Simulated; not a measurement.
KI:
```yaml
crystal:
  lattice:
    - [0.00000, 3.59117, 3.59117]
    - [3.59117, 0.00000, 3.59117]
    - [3.59117, 3.59117, 0.00000]
  atoms:
    - { symbol: K, position: [0.00000, 0.00000, 0.00000] }
    - { symbol: I, position: [0.50000, 0.50000, 0.50000] }
```

Relaxed with PBE.

Give charges and volumes of the independent atoms from Bader basins, DFT-PBE with PAW potentials.



| atom | Bader charge (e) | Bader volume (Å³) |
|---|---|---|
| K1 | +0.82 | 24.6 |
| I2 | -0.82 | 66.6 |

Space group Fm-3m (rock salt). The cell was relaxed with PBE under the symmetry of its start; phonons on a q-mesh show no instability. Spin–orbit coupling is left out wherever it is not named.

Potentials: the later of the program's two PAW sets.
